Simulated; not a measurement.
CdSiO3: balancing the decomposition

These are results of an electronic-structure code, DFT PBE, scalar-relativistic, plane waves, PAW, not measurements. All cells share a 420 eV cutoff and Γ-centred k meshes spaced at most about 0.3 Å⁻¹ (2π included). No spin polarisation.

Formation energies are uncorrected and refer to the elements' standard structures at the same level (O₂ as a molecule).

Temperature and zero-point effects are left out.

A trial structure of CdSiO3 (reached from: KAuBr3 type (Pm-3m) distorted into a subgroup, changed on relaxing; relaxed: space group R32 (No. 155), a = 5.267 Å, c = 8.742 Å) has a formation energy of -1.756 eV/atom. At its composition the lowest mixture among the elements and 9 reference phases computed alike (known compounds that weren't computed, and may change it: SiO3) consists of these:

| phase | source | ΔE_f (eV/atom) |
| --- | --- | --- |
| SiO2 (I-42d) | COD | -2.786 |
| Cd2SiO4 (Fddd) | Materials Project | -1.820 |

Task: Write the balanced decomposition and find its energy per atom, per formula unit and per mole of formula units.

Result: Balancing Cd, Si and O gives 2 CdSiO3 → SiO2 + Cd2SiO4. The left side holds 10 atoms, and the products take 3/10 (SiO2) and 7/10 (Cd2SiO4) of them. The mixture therefore lies at 3/10 × (-2.786) + 7/10 × (-1.820) = -2.110 eV/atom. The reaction energy is -2.110 − (-1.756) = -0.354 eV/atom. Times 5 atoms that is -1.770 eV per CdSiO3, and times 96.485 it is -171 kJ per mole of CdSiO3. Decomposition is downhill, so the trial structure is unstable against this mixture.
